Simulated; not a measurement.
Here is the system:

BP:
```cif
data_BP
_chemical_formula_sum 'P1 B1'
_space_group_name_H-M_alt 'P 1'
_space_group_IT_number 1
_cell_length_a 3.19638
_cell_length_b 3.19638
_cell_length_c 3.19638
_cell_angle_alpha 60.000
_cell_angle_beta 60.000
_cell_angle_gamma 60.000
loop_
_space_group_symop_operation_xyz
  'x, y, z'
loop_
_atom_site_label
_atom_site_type_symbol
_atom_site_fract_x
_atom_site_fract_y
_atom_site_fract_z
_atom_site_occupancy
P1 P 0.75000 0.75000 0.75000 1
B1 B 0.00000 0.00000 0.00000 1
```

This is the PBEsol-relaxed structure.

All from DFT-PBEsol with PAW potentials, unless another level is named. Predict the largest static χ(2) component.

25 pm/V.

What about the Born charges (a third of the trace)?

P +0.56, B -0.56 e.

Next, the electronic dielectric constant ε∞ (DFPT)?

9.30.

Space group F-43m (zinc blende). The cell was relaxed with PBEsol under the symmetry of its start.

Potentials: the later of the program's two PAW sets.
